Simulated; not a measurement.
InP in space group P6_422 (No. 181; In on 3c, P on 3d) under volume change, r²SCAN in a plane-wave PAW code, shape and atoms relaxed at each volume.

```
V (Å³/atom)  E − E(relaxed) (meV/atom)  P (GPa)  gap on the k-mesh (eV)
-----------  -------------------------  -------  ----------------------
21.041                            51.7     8.68                    1.13
21.735                            21.6     5.29                    0.88
22.429                             5.1     2.42                    0.64
23.122                             0.0     0.00                    0.41
23.816                             4.5    -2.04                    0.21
24.510                            17.2    -3.77                    0.01
25.203                            36.5    -5.15                    0.08
```

What does a third-order Birch–Murnaghan fit give for V₀, B₀ and B′?

V₀ = 23.12 Å³/atom, B₀ = 73.6 GPa, B′ = 4.7.

The start of the workflow was typed in or built on a structure type; neither database checked (COD, Materials Project) lists it. It is not the phase usual at ambient conditions (space group No. 216). Symmetry was held in the r²SCAN relaxation; whether a distortion lowers the energy is not shown. Spin–orbit coupling is left out wherever it is not named. The bands were filled as in an insulator on an 8 × 8 × 3 k-mesh, so the small gaps at the two largest volumes don't show that the crystal is still a semiconductor there, nor that its gap reopens.

Potentials: the earlier of the program's two PAW sets. The files were generated under PBE; for other functionals the program regenerates the frozen cores, and for LDA and PBEsol the local potential too.
